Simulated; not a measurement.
In plane-wave PAW r²SCAN, KNbO₃ in the tetragonal phase (P4mm; Nb on 1b, K on 1a, O on 1b, O on 2c) relaxes to a = 3.975 Å, c = 4.107 Å. K has 12 nearest neighbours from 2.78 Å (cuboctahedral). Against the elements it lies at -265 kJ/mol of atoms, with no fitted shifts.

The Kohn–Sham gap is 2.00 eV (indirect). The valence maximum lies at A and the conduction minimum at Γ. HSE06 on the same cell gives 2.90 eV. Gap from r²SCAN with spin–orbit coupling: 2.00 eV. The electron mass is 0.29, 0.29, 9.9 mₑ (principal values).

Perturbation theory gives ε∞ = 5.40 (xx = yy), 4.42 (zz). Born charges are Nb +8.11, K +1.14, O -3.29 to -2.67 e. Without the LO–TO term the highest mode at Γ lies at 618 cm⁻¹. Bader charges are Nb +2.86, K +0.84, O -1.25 to -1.20 e.

This is a known high-temperature phase of the composition, computed here at zero pressure and temperature. The cell was relaxed with r²SCAN under the symmetry of its start. At this level the phase is dynamically unstable (imaginary phonons). No spin polarisation was allowed. The references are the lowest solids computed at this level, not always the standard phases (solids in place of the gases). Scalar-relativistic: spin–orbit coupling is off unless named, which matters more the heavier the elements.

Potentials: the later of the program's two PAW sets.
